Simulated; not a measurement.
hypothetical TaAs (CsCl type)

```yaml
crystal:
  lattice:
    - [3.17812, 0.00000, 0.00000]
    - [0.00000, 3.17812, 0.00000]
    - [0.00000, 0.00000, 3.17812]
  atoms:
    - { symbol: Ta, position: [0.00000, 0.00000, 0.00000] }
    - { symbol: As, position: [0.50000, 0.50000, 0.50000] }
```

Calculation: PBEsol (plane waves to 420 eV, PAW, scalar-relativistic). DFPT wavenumbers on a 16×16×16 k mesh, in cm⁻¹ and rounded to 5; i marks imaginary ones, q is in fractions of the reciprocal vectors of the cell shown, and the three acoustic modes at Γ are left out. Spin-orbit coupling is left out, though Ta is heavy. TaAs is run without spin polarisation. TaAs was placed on the CsCl prototype; in this space group it isn't among the measured cells at hand, so it is a hypothetical phase, unless it forms under other conditions. TaAs was relaxed with its symmetry unable to fall.

**Question.** Does any mode at Γ, X = (0.5, 0.0, 0.0), M = (0.5, 0.5, 0.0), R = (0.5, 0.5, 0.5) come out imaginary?

**Answer.** No imaginary mode at these points (lowest 90 cm⁻¹ at R = (0.5, 0.5, 0.5)); other wave vectors were not tested.

**Question.** Predict the phonon wavenumbers at Γ, X = (0.5, 0.0, 0.0), M = (0.5, 0.5, 0.0), R = (0.5, 0.5, 0.5).

**Answer.** 
```json
[
 {"q": "Γ", "wavenumbers (cm⁻¹)": "165 (×3)"},
 {"q": "X = (0.5, 0.0, 0.0)", "wavenumbers (cm⁻¹)": "95 (×2), 145, 165 (×2), 215"},
 {"q": "M = (0.5, 0.5, 0.0)", "wavenumbers (cm⁻¹)": "100 (×2), 125, 130, 180 (×2)"},
 {"q": "R = (0.5, 0.5, 0.5)", "wavenumbers (cm⁻¹)": "90 (×3), 215 (×3)"}
]
```
